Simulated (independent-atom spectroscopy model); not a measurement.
Simulated characterisation of TbMg₂Cu₉

Density 7.579 g/cm³ (from a DFT-relaxed cell); formula mass 779 g/mol; mass fractions Tb 20.4 %, Mg 6.2 %, Cu 73.4 %.

**Electron-excited X-ray lines.** Calculated thin-foil intensities (RBEB ionisation, xraylib yields and rates) for an ideal detector. Only a fixed set of main lines is modelled (Kα, Kβ; from Sc Lℓ, Lη, Lα, Lβ1-4,6,15, Lγ1-3; from Gd Mα and Mβ, which are rough), and Siegbahn partners within 80 eV are merged at their weighted mean. Lines under 0.5 % are left out.

Conditions: 200 keV beam, spectrum up to 20 keV.

| energy (keV) | assignment | relative intensity |
| --- | --- | --- |
| 0.811 | Cu Lℓ | 6.2 |
| 0.831 | Cu Lη | 1.5 |
| 0.929 | Cu Lα1,2 | 100.0 |
| 0.949 | Cu Lβ1 | 25.7 |
| 1.022 | Cu Lβ3,4 | 5.1 |
| 1.239 | Tb Mα1,2 | 6.8 |
| 1.254 | Mg Kα1,2 | 17.1 |
| 1.272 | Tb Mβ | 2.6 |
| 6.269 | Tb Lα1,2 | 10.7 |
| 6.940 | Tb Lβ4 | 0.92 |
| 6.977 | Tb Lβ1 | 4.7 |
| 7.097 | Tb Lβ3 | 1.3 |
| 7.367 | Tb Lβ2,15 | 1.8 |
| 8.041 | Cu Kα1,2 | 95.5 |
| 8.105 | Tb Lγ1 | 0.83 |
| 8.413 | Tb Lγ2,3 | 0.54 |
| 8.905 | Cu Kβ1,3 | 12.8 |

**X-ray fluorescence.** Simulated primary fluorescence of a thick homogeneous sample (Sherman equation, xraylib cascade cross sections); no secondary enhancement or detector response. Only a fixed set of main lines is modelled (Kα, Kβ; from Sc Lℓ, Lη, Lα, Lβ1-4,6,15, Lγ1-3; from Gd Mα and Mβ, which are rough), and Siegbahn partners within 80 eV are merged at their weighted mean. Lines under 1 keV or 0.3 % are left out.

Conditions: 12 keV photons, incidence 90°, take-off 30° from the surface.

| energy (keV) | assignment | relative intensity | depth (μm) |
| --- | --- | --- | --- |
| 6.269 | Tb Lα1,2 | 5.6 | 3.4 |
| 6.940 | Tb Lβ4 | 0.64 | 4.1 |
| 6.977 | Tb Lβ1 | 4.0 | 4.1 |
| 7.097 | Tb Lβ3 | 0.93 | 4.2 |
| 7.367 | Tb Lβ2,15 | 1.2 | 4.4 |
| 8.041 | Cu Kα1,2 | 100.0 | 3.8 |
| 8.105 | Tb Lγ1 | 0.66 | 3.9 |
| 8.413 | Tb Lγ2,3 | 0.34 | 3.7 |
| 8.905 | Cu Kβ1,3 | 13.1 | 3.8 |

The depth is the 1/e sampling depth of each line in this geometry.

**X-ray optical constants.** Computed refractive index n = 1 − δ + iβ (Henke tables, independent atoms, no near-edge structure). The attenuation length counts photoabsorption alone, and no critical angle is given where β exceeds 0.3 δ.

| hν (eV) | δ | β | attenuation length (μm) | critical angle (°) |
| --- | --- | --- | --- | --- |
| 91.84 | 3.173e-02 | 5.006e-02 | 0.0215 | – |
| 524.9 | 3.376e-03 | 9.121e-04 | 0.206 | 4.71 |
| 811 | 1.242e-03 | 2.400e-04 | 0.507 | 2.86 |
| 894 | 8.074e-04 | 1.724e-04 | 0.640 | 2.30 |
| 1486.7 | 5.621e-04 | 2.373e-04 | 0.280 | – |
| 1740 | 4.349e-04 | 1.428e-04 | 0.397 | – |
| 5880 | 3.934e-05 | 1.839e-06 | 9.12 | 0.508 |
| 9251.7 | 1.509e-05 | 2.128e-06 | 5.01 | 0.315 |
| 12398.4 | 9.162e-06 | 7.480e-07 | 10.6 | 0.245 |
| 27200 | 1.921e-06 | 3.865e-08 | 93.8 | 0.112 |

The total electron density is 2.05 per Å³.

**Photoelectron survey.** Peak areas are calculated for a homogeneous solid (computed cross sections, dipole angular factors, TPP-2M paths, tabulated binding energies of the elements, no chemical shifts). The TPP-2M gap parameter is set to 0, which shortens the paths if the solid is an insulator. At this photon energy non-dipole terms are ignored and TPP-2M is extrapolated. Listed are full shells bound by more than 14 eV, with kinetic energy above 150 eV and area above 1 % of the strongest (a doublet is listed only if both partners pass the cuts on binding and kinetic energy, and then whole if its stronger partner passes 1 %); Auger lines and the 2s levels of N, O and F are left out, and shallow levels are bands in real solids.

Conditions: photon energy 5414.7 eV, 90° between source and analyser.

```tsv
binding energy (eV)	assignment	relative intensity
22.6	Tb 5p3/2	1.1
28.7	Tb 5p1/2	0.66
75.1	Cu 3p3/2	10.0
77.3	Cu 3p1/2	5.4
88.6	Mg 2s	1.2
122.5	Cu 3s	17.2
150.5	Tb 4d	8.7
284.1	Tb 4p3/2	8.4
322.4	Tb 4p1/2	4.6
396.0	Tb 4s	4.5
932.7	Cu 2p3/2	72.5
952.3	Cu 2p1/2	38.7
1096.7	Cu 2s	100.0
1241.1	Tb 3d5/2	23.4
1276.9	Tb 3d3/2	17.2
1303.0	Mg 1s	16.4
1611.0	Tb 3p3/2	30.7
1768.0	Tb 3p1/2	16.0
1968.0	Tb 3s	13.0
```
